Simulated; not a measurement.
Input:

Input:
```yaml
crystal:
  lattice:
    - [0.0, 3.066221, 3.066221]
    - [3.066221, 0.0, 3.066221]
    - [3.066221, 3.066221, 0.0]
  atoms:
    - { symbol: Sb, position: [0.75, 0.75, 0.75] }
    - { symbol: Ga, position: [0.0, 0.0, 0.0] }
kpoints:
  mp_grid: { grid: [7, 7, 7] }
basis: { xc_grid: 2 }
hamiltonian:
  xc: pbesol
  pseudopotentials: { kind: paw }
scf:
  occupations: { method: gaussian, width: 0.05 }
relax:
  f_tol: 0.02
  max_steps: 150
  cell: {}
output: { eigenvalues: true }
```

Output (shortened):

```
Pseudopotential: Sb, paw, valence charge 15
Pseudopotential: Ga, paw, valence charge 13
Functional definition: PBEsol
Crystal: 2 atoms, lattice volume = 57.655 Å³
Basis set: ecut = 420 eV, 1139 PW (Γ), exchange–correlation on 60×60×60 points (8 copies of the dense FFT grid, shifted against one another)
Bands: 18, of which v1, the nominal top of the filled ones, is band 14 counted from 1 (13 counted from 0)
Symmetry: 24 space group operations
Space group: F-43m (ITA 216), of the structure as read, at distance tolerance 3.9e-5 Å
k-points: 20 of 343 (time reversal used)
SCF iter   1: F=—  HF=-10151.521348 eV  |F-HF|=—  |Δ(HF+E_count)|=         —  Δρ=2.44e-3  dr2=4.47e-3  ethr=1.77e-3  ⟨swp⟩=6.1  Hψ=1832  notcnv=0
preconditioner: auto → none
SCF iter   2: F=—  HF=-10151.518480 eV  |F-HF|=—  |Δ(HF+E_count)|=   2.87e-3  Δρ=1.10e-3  dr2=5.25e-4  ethr=1.60e-5  ⟨swp⟩=2.0  Hψ=709  notcnv=0
SCF iter   3: F=—  HF=-10151.518638 eV  |F-HF|=—  |Δ(HF+E_count)|=   1.58e-4  Δρ=2.84e-4  dr2=4.13e-5  ethr=1.88e-6  ⟨swp⟩=2.1  Hψ=641  notcnv=0
SCF iter   4: F=—  HF=-10151.518633 eV  |F-HF|=—  |Δ(HF+E_count)|=   5.18e-6  Δρ=1.71e-4  dr2=1.14e-5  ethr=1.48e-7  ⟨swp⟩=2.0  Hψ=541  notcnv=0
SCF iter   5: F=—  HF=-10151.518632 eV  |F-HF|=—  |Δ(HF+E_count)|=   1.20e-6  Δρ=3.62e-5  dr2=6.91e-7  ethr=4.06e-8  ⟨swp⟩=2.0  Hψ=541  notcnv=0
SCF iter   6: F=-10151.518632 eV  HF=-10151.518632 eV  |F-HF|=5.10e-9  |Δ(HF+E_count)|=   3.15e-7  Δρ=6.77e-6  dr2=2.52e-8  ethr=3.57e-10  ⟨swp⟩=6.5  Hψ=1727  notcnv=0
SCF 1 converged in 6 iterations: F = -10151.518632 eV  dr2 = 2.52e-8
relax step   1: F+E_penalty+E_count = -10151.51863208 eV  Δ(F+E_penalty+E_count) = +0.000e0 eV  max|allowed force component| = 1.943e-16 eV/Å  Δτ_max = 0.0000 Å  P = -0.473 GPa  Ω = 57.655 Å³  (6 SCF iters, dr2 threshold 1.00e-7 eV, accepted)
Crystal: 2 atoms, lattice volume = 56.938 Å³
iter 1 solved again at ethr=5.05e-7 eV; its pass at ethr=3.10e-3 eV (dr2=1.41e-4 eV) is discarded
SCF iter   1: F=—  HF=-10151.519551 eV  |F-HF|=—  |Δ(HF+E_count)|=         —  Δρ=4.39e-4  dr2=1.20e-4  ethr=5.05e-7  ⟨swp⟩=3.4  Hψ=2308  notcnv=0
preconditioner: auto → none
SCF iter   2: F=—  HF=-10151.519544 eV  |F-HF|=—  |Δ(HF+E_count)|=   6.93e-6  Δρ=2.08e-4  dr2=2.34e-5  ethr=4.30e-7  ⟨swp⟩=1.0  Hψ=360  notcnv=0
SCF iter   3: F=—  HF=-10151.519547 eV  |F-HF|=—  |Δ(HF+E_count)|=   3.27e-6  Δρ=3.66e-5  dr2=1.01e-6  ethr=8.35e-8  ⟨swp⟩=2.0  Hψ=441  notcnv=0
SCF iter   4: F=-10151.519547 eV  HF=-10151.519547 eV  |F-HF|=3.08e-8  |Δ(HF+E_count)|=   3.41e-7  Δρ=1.50e-5  dr2=9.49e-8  ethr=7.14e-10  ⟨swp⟩=7.0  Hψ=1864  notcnv=0
SCF 2 converged in 4 iterations: F = -10151.519547 eV  dr2 = 9.49e-8
relax step   2: F+E_penalty+E_count = -10151.51954657 eV  Δ(F+E_penalty+E_count) = -9.145e-4 eV  max|allowed force component| = 4.626e-17 eV/Å  Δτ_max = 0.0000 Å  P = +0.124 GPa  Ω = 56.938 Å³  energy of the carried Pulay correction = +1.465e-4 eV  (4 SCF …
Crystal: 2 atoms, lattice volume = 57.086 Å³
iter 1 solved again at ethr=3.63e-8 eV; its pass at ethr=3.10e-3 eV (dr2=1.02e-5 eV) is discarded
SCF iter   1: F=—  HF=-10151.519577 eV  |F-HF|=—  |Δ(HF+E_count)|=         —  Δρ=9.49e-5  dr2=5.54e-6  ethr=3.63e-8  ⟨swp⟩=2.8  Hψ=2197  notcnv=0
preconditioner: auto → none
SCF iter   2: F=—  HF=-10151.519575 eV  |F-HF|=—  |Δ(HF+E_count)|=   1.44e-6  Δρ=4.42e-5  dr2=1.04e-6  ethr=1.98e-8  ⟨swp⟩=1.0  Hψ=360  notcnv=0
SCF iter   3: F=—  HF=-10151.519575 eV  |F-HF|=—  |Δ(HF+E_count)|=   5.89e-8  Δρ=1.15e-5  dr2=9.24e-8  ethr=3.71e-9  ⟨swp⟩=2.0  Hψ=541  notcnv=0
SCF iter   4: F=-10151.519575 eV  HF=-10151.519575 eV  |F-HF|=4.55e-10  |Δ(HF+E_count)|=   4.82e-8  Δρ=3.37e-6  dr2=3.99e-9  ethr=1.38e-10  ⟨swp⟩=5.4  Hψ=1470  notcnv=0
SCF 3 converged in 4 iterations: F = -10151.519575 eV  dr2 = 3.99e-9
relax step   3: F+E_penalty+E_count = -10151.51957521 eV  Δ(F+E_penalty+E_count) = -2.864e-5 eV  max|allowed force component| = 3.932e-17 eV/Å  Δτ_max = 0.0000 Å  P = +0.004 GPa  Ω = 57.086 Å³  energy of the carried Pulay correction = +1.162e-4 eV  (4 SCF …
Crystal: 2 atoms, lattice volume = 57.086 Å³
iter 1 solved again at ethr=3.68e-7 eV; its pass at ethr=3.10e-3 eV (dr2=1.03e-4 eV) is discarded
SCF iter   1: F=—  HF=-10151.519455 eV  |F-HF|=—  |Δ(HF+E_count)|=         —  Δρ=1.02e-5  dr2=1.34e-8  ethr=3.68e-7  ⟨swp⟩=3.0  Hψ=2759  notcnv=0
preconditioner: auto → none
SCF iter   2: F=—  HF=-10151.519454 eV  |F-HF|=—  |Δ(HF+E_count)|=   4.40e-7  Δρ=7.14e-6  dr2=9.60e-9  ethr=4.78e-11  ⟨swp⟩=2.9  Hψ=729  notcnv=0
SCF iter   3: F=—  HF=-10151.519454 eV  |F-HF|=—  |Δ(HF+E_count)|=   5.94e-9  Δρ=1.34e-6  dr2=6.78e-10  ethr=3.43e-11  ⟨swp⟩=2.0  Hψ=526  notcnv=0
SCF iter   4: F=—  HF=-10151.519454 eV  |F-HF|=—  |Δ(HF+E_count)|=  4.07e-10  Δρ=4.33e-7  dr2=8.02e-11  ethr=2.42e-12  ⟨swp⟩=2.0  Hψ=541  notcnv=0
SCF iter   5: F=-10151.519454 eV  HF=-10151.519454 eV  |F-HF|=1.82e-12  |Δ(HF+E_count)|=  1.64e-11  Δρ=1.40e-7  dr2=4.34e-12  ethr=1.00e-12  ⟨swp⟩=6.1  Hψ=1589  notcnv=0
SCF 4 converged in 5 iterations: F = -10151.519454 eV  dr2 = 4.34e-12
relax step   4: F+E_penalty+E_count = -10151.51945411 eV  Δ(F+E_penalty+E_count) = +1.211e-4 eV  max|allowed force component| = 6.476e-17 eV/Å  Δτ_max = 0.0000 Å  P = +0.005 GPa  Ω = 57.086 Å³  stress off target by 4.90e-3 GPa  SCF on the basis re-selected at …
basis re-selected at this cell: Δ(F+E_penalty+E_count) = +1.211e-4 eV, ΔP = +0.001 GPa vs the last step
the relaxation is at rest under the 24 symmetry operations that the run kept from its start: a minimum is not shown …
SCF converged after 5 iterations
Stability not checked: this state was not tested for a lower state beside it, because too few of the mixer's solves of this state at the end of the SCF gave a …
Free energy (F): -10151.519454 eV
Harris-Foulkes:  -10151.519454 eV  (|F-HF|=1.82e-12)
Internal energy: -10151.519192 eV  (E = F + TS)
E sigma→0 (E₀):  -10151.519323 eV
Entropy (-TS):   -0.000262 eV (-0.131 meV/atom)
Fermi energy:    7.628000 eV
--- Per-component energies (eV) ---
  E_band       = -263.564216
  E_kinetic    = 323.660375
  E_local      = -3913.113156  (includes V_loc(G=0)·N_el)
  E_nonlocal   = 790.234921
  E_hartree    = 1798.316030
  E_xc         = -205.826513
  E_vxc        = -154.520144  (∫ρ·V_xc dr)
  E_paw        = -6449.693789  (= ΣΔE_a)
  E_vpaw       = -906.458213  (= ΣTr[D̂ρ^β])
  E_aug_tail   = -0.000103  (compensation charges beyond the density's cutoff)
  E_ewald      = -2496.291792
  E_core_change = 1.194835  (= ΣΔE_core)
  E_smearing   = -0.000262  (= −TS)
  E_closure    = 0.000000  (closes the sum)
  Σ components = -10151.519454   (vs F -10151.519454, Δ=0.00e0)
  [band-id]    e_kinetic+e_local+e_nonlocal+2·e_hartree+e_vxc+e_vpaw+e_augmentation_tail = -263.564260   (vs E_band -263.564216, Δ=-4.47e-5)
--- Forces (eV/Å), atoms counted from 1 ---
  atom   1  Sb     0.00000000     0.00000000     0.00000000
  atom   2  Ga     0.00000000     0.00000000     0.00000000
  max |Σ_I F_I| component: 2.20e-17 eV/Å
--- Stress (GPa, compression-positive) ---
        0.004903       0.000000       0.000000
        0.000000       0.004903       0.000000
        0.000000       0.000000       0.004903
  P = ⅓ Tr σ = 0.0049 GPa (0.049 kbar)
--- Band table (eV; the first three rows and the last of 20) ---
  k-point 0: bands = ["-21.0993", "-21.0993", "-21.0993", "-21.0787", "-21.0787", "-7.4009", "-7.4009", "-7.4009", "-7.3508", "-7.3508", "-3.9194", "7.6024", "7.6047", "7.6047", "7.6047", "10.3712", "10.3712", "10.3712"]
  k-point 1: bands = ["-21.0992", "-21.0987", "-21.0987", "-21.0786", "-21.0786", "-7.4066", "-7.3985", "-7.3985", "-7.3512", "-7.3512", "-3.7100", "5.2770", "7.2869", "7.2869", "8.6114", "10.8035", "10.8035", "11.2074"]
  k-point 2: bands = ["-21.0989", "-21.0975", "-21.0975", "-21.0782", "-21.0782", "-7.4191", "-7.3934", "-7.3934", "-7.3514", "-7.3514", "-3.1269", "3.0343", "6.7853", "6.7853", "8.2695", "11.3125", "11.3125", "13.3180"]
  k-point 19: bands = ["-21.0990", "-21.0965", "-21.0935", "-21.0792", "-21.0768", "-7.4412", "-7.3824", "-7.3782", "-7.3568", "-7.3514", "-1.5120", "0.9976", "3.9973", "4.9342", "10.1735", "12.0546", "12.6766", "12.8927"]
--- Relaxed structure (3 steps of the walk, 3 accepted, 1 SCFs on fresh bases) ---
  F+E_penalty+E_count = -10151.51945411 eV   max|allowed force component| = 6.476e-17 eV/Å   (the final SCF, on the basis selected at the relaxed cell)
  cell:  # Å, volume = 57.0860 Å³
    - [0.0, 3.0560925080180685, 3.0560925080180685]
    - [3.0560925080180685, 0.0, 3.0560925080180685]
    - [3.0560925080180685, 3.0560925080180685, 0.0]
  atoms:
    - { symbol: Sb, position: [0.7499999999999999, 0.7499999999999999, 0.7499999999999999] }
    - { symbol: Ga, position: [0.0, 0.0, 0.0] }
```

Cost: roughly 11 core-seconds on shared cores.

Symmetry was held in the PBEsol relaxation. Scalar-relativistic: spin–orbit coupling is off unless named, which matters more the heavier the elements.

Potentials: the later of the program's two PAW sets.

The program is a plane-wave DFT code.
